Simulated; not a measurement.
Values for one crystal, relaxed and computed with PBEsol (plane waves, PAW); other levels are named.

- Volume per atom = 17.96 Å³
- Electronic character = metallic (no gap)
- Debye temperature from the elastic constants = 212 K
- Highest zone-centre frequency = 203 cm⁻¹
- Zone-centre stability = no imaginary mode at Γ
- Gap with spin–orbit coupling = none (metallic)
- Bulk modulus (Birch–Murnaghan fit) = 161 GPa

**Question.** Which compound is it?
A) AlNi, CsCl type
B) ZrMo, CsCl type
C) FeCo, CsCl type
D) ZrRh3, I4/mmm (Rh on 2b, Rh on 4d, Zr on 2a)

**Answer.** B, ZrMo, CsCl type

Space group Pm-3m (CsCl type). The start of the workflow was typed in or built on a structure type; neither database checked (COD, Materials Project) lists it. Its standing as an ambient phase is unchecked. The PBEsol relaxation kept the symmetry of its start. The run is not spin-polarised. As this level gives no gap, shear constants depend on the k-mesh and smearing (Fermi–Dirac, 0.1 eV here). As this level gives no gap, phonon frequencies hold no LO–TO term and depend on the k-mesh and smearing (Fermi–Dirac, 0.1 eV here). On the denser mesh and wider smearing of the elastic run this cell carries a stress of 0.4 GPa. Spin–orbit coupling is left out wherever it is not named.

Potentials: the earlier of the program's two PAW sets. The files were generated under PBE; for other functionals the program regenerates the frozen cores, and for LDA and PBEsol the local potential too.
